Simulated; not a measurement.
Input:

Input:
```yaml
crystal:
  lattice:
    - [2.5879363714, 0.0, 0.0]
    - [-1.2939681857, 2.241218641, 0.0]
    - [0.0, 0.0, 4.9278142195]
  atoms:
    - { symbol: Zn, position: [0.3333333333, 0.6666666667, 0.75] }
    - { symbol: Zn, position: [0.6666666667, 0.3333333333, 0.25] }
kpoints:
  mp_grid: { grid: [18, 18, 8] }
  band_path:
    path:
      - [[0.0, 0.0, 0.0], [0.5, 0.0, 0.0], [0.3333333333, 0.3333333333, 0.0], [0.0, 0.0, 0.0], [0.0, 0.0, 0.5], [0.5, 0.0, 0.5], [0.3333333333, 0.3333333333, 0.5], [0.0, 0.0, 0.5]]  # Γ-M-K-Γ-A-L-H-A
      - [[0.5, 0.0, 0.5], [0.5, 0.0, 0.0]]  # L-M
      - [[0.3333333333, 0.3333333333, 0.5], [0.3333333333, 0.3333333333, 0.0]]  # H-K
    npoints: 12
basis: { xc_grid: 2 }
hamiltonian:
  xc: pbesol
  pseudopotentials: { kind: paw }
scf:
  n_extra_bands: 8
  convergence: { dr2_threshold: 0.0000000001 }
  occupations: { method: gaussian, width: 0.1 }
checkpoint: { write: metal.run }
output:
  forces: true
  stress: true
  eigenvalues: true
  cutoff_correction: 700 eV
  dos:
    e_range: [-15.0, 12.0]
    de: 0.05
    nscf_kmesh: { grid: [27, 27, 13] }
    projected: { site_lists: { cell: [Zn] } }
```

Output (shortened):

```
Pseudopotential: Zn, paw, valence charge 12
Functional definition: PBEsol
Crystal: 2 atoms, lattice volume = 28.582 Å³
Basis set: ecut = 420 eV, 563 PW (Γ), exchange–correlation on 36×36×72 points (8 copies of the dense FFT grid, shifted against one another)
Bands: 20, of which v1, the nominal top of the filled ones, is band 12 counted from 1 (11 counted from 0)
Symmetry: 24 space group operations
Space group: P63/mmc (ITA 194), of the structure as read, at distance tolerance 3.1e-5 Å
k-points: 185 of 2592
SCF iter   1: F=—  HF=-6561.814270 eV  |F-HF|=—  |Δ(HF+E_count)|=         —  Δρ=5.55e-3  dr2=5.12e-3  ethr=1.77e-3  ⟨swp⟩=5.1  Hψ=17278  notcnv=0  defer=26
preconditioner: auto → none
SCF iter   2: F=—  HF=-6561.813129 eV  |F-HF|=—  |Δ(HF+E_count)|=   1.14e-3  Δρ=9.64e-4  dr2=2.18e-4  ethr=2.13e-5  ⟨swp⟩=2.0  Hψ=7302  notcnv=0  defer=89
SCF iter   3: F=—  HF=-6561.812774 eV  |F-HF|=—  |Δ(HF+E_count)|=   3.55e-4  Δρ=6.05e-4  dr2=8.92e-5  ethr=9.07e-7  ⟨swp⟩=2.0  Hψ=5443  notcnv=0  defer=89
SCF iter   4: F=—  HF=-6561.812729 eV  |F-HF|=—  |Δ(HF+E_count)|=   4.49e-5  Δρ=9.18e-5  dr2=7.69e-7  ethr=3.72e-7  ⟨swp⟩=2.5  Hψ=5551  notcnv=0  defer=89
SCF iter   5: F=—  HF=-6561.812732 eV  |F-HF|=—  |Δ(HF+E_count)|=   2.92e-6  Δρ=1.07e-5  dr2=1.72e-8  ethr=3.20e-9  ⟨swp⟩=2.0  Hψ=5505  notcnv=0  defer=89
SCF iter   6: F=—  HF=-6561.812732 eV  |F-HF|=—  |Δ(HF+E_count)|=   1.09e-8  Δρ=3.87e-6  dr2=2.13e-9  ethr=7.19e-11  ⟨swp⟩=2.3  Hψ=5335  notcnv=0  defer=89
SCF iter   7: F=-6561.812732 eV  HF=-6561.812732 eV  |F-HF|=8.19e-12  |Δ(HF+E_count)|=  2.36e-10  Δρ=2.67e-7  dr2=9.44e-12  ethr=1.00e-12  ⟨swp⟩=6.5  Hψ=18038  notcnv=0
SCF 1 converged in 7 iterations: F = -6561.812732 eV  dr2 = 9.44e-12
NSCF: frozen V_eff on 111 k-points
NSCF: frozen V_eff on 525 k-points
SCF converged after 7 iterations
Free energy (F): -6561.812732 eV
Harris-Foulkes:  -6561.812732 eV  (|F-HF|=8.19e-12)
Internal energy: -6561.810739 eV  (E = F + TS)
E sigma→0 (E₀):  -6561.811736 eV
Entropy (-TS):   -0.001993 eV (-0.996 meV/atom)
Estimated correction to a cutoff of 700 eV: -0.003576 eV
Fermi energy:    11.909346 eV
--- Per-component energies (eV) ---
  E_band       = 112.460611
  E_kinetic    = 263.609205
  E_local      = -3000.397673  (includes V_loc(G=0)·N_el)
  E_nonlocal   = 1222.407081
  E_hartree    = 1257.142267
  E_xc         = -273.608580
  E_vxc        = -107.864913  (∫ρ·V_xc dr)
  E_paw        = -3574.264517  (= ΣΔE_a)
  E_vpaw       = -779.577076  (= ΣTr[D̂ρ^β])
  E_aug_tail   = -0.000757  (compensation charges beyond the density's cutoff)
  E_ewald      = -2458.292476
  E_core_change = 1.594710  (= ΣΔE_core)
  E_smearing   = -0.001993  (= −TS)
  E_closure    =  0.000000  (closes the sum)
  Σ components = -6561.812732   (vs F -6561.812732, Δ=0.00e0)
  [band-id]    e_kinetic+e_local+e_nonlocal+2·e_hartree+e_vxc+e_vpaw+e_augmentation_tail = 112.460401   (vs E_band 112.460611, Δ=-2.10e-4)
--- Forces (eV/Å), atoms counted from 1 ---
  atom   1  Zn     0.00000000     0.00000000     0.00000000
  atom   2  Zn     0.00000000     0.00000000     0.00000000
  max |Σ_I F_I| component: 3.70e-17 eV/Å
--- Stress (GPa, compression-positive) ---
        0.145453       0.000000       0.000000
        0.000000       0.145453       0.000000
        0.000000       0.000000      -0.296543
  P = ⅓ Tr σ = -0.0019 GPa (-0.019 kbar)
--- Band table (eV; the first three rows and the last of 185) ---
  k-point 0: bands = ["0.8983", "2.8918", "3.7226", "4.0138", "4.0138", "4.0644", "4.0644", "4.4834", "4.4834", "4.6908", "4.6908", "7.7409", "8.5612", "25.0300", "28.8479", "30.5169", "30.5169", "31.5188", "32.0629", "32.0629"]
  k-point 1: bands = ["0.9928", "2.8737", "3.7255", "4.0132", "4.0132", "4.0605", "4.0605", "4.4938", "4.4938", "4.6850", "4.6850", "6.6064", "9.9105", "23.4889", "30.4413", "30.6131", "30.6131", "31.6195", "32.1027", "32.1027"]
  k-point 2: bands = ["1.2692", "2.7994", "3.7425", "4.0129", "4.0129", "4.0500", "4.0500", "4.5222", "4.5222", "4.6675", "4.6675", "5.3927", "11.7874", "21.0011", "30.8952", "30.8952", "31.5174", "32.1890", "32.1890", "32.5741"]
  k-point 184: bands = ["3.7375", "3.7375", "3.8335", "3.8335", "4.0211", "4.0211", "4.2325", "4.2325", "4.6679", "4.6679", "12.8832", "12.8832", "13.7251", "13.7251", "14.3853", "14.3853", "24.0401", "24.0401", "26.4734", "26.4734"]
```

Cost: very roughly 18 core-seconds on shared cores.

Space group P6_3/mmc (hcp (Mg type)). The cell keeps a stress of up to 0.3 GPa. The cell was relaxed with PBEsol under the symmetry of its start.

Potentials: the later of the program's two PAW sets.

The program is a plane-wave DFT code.
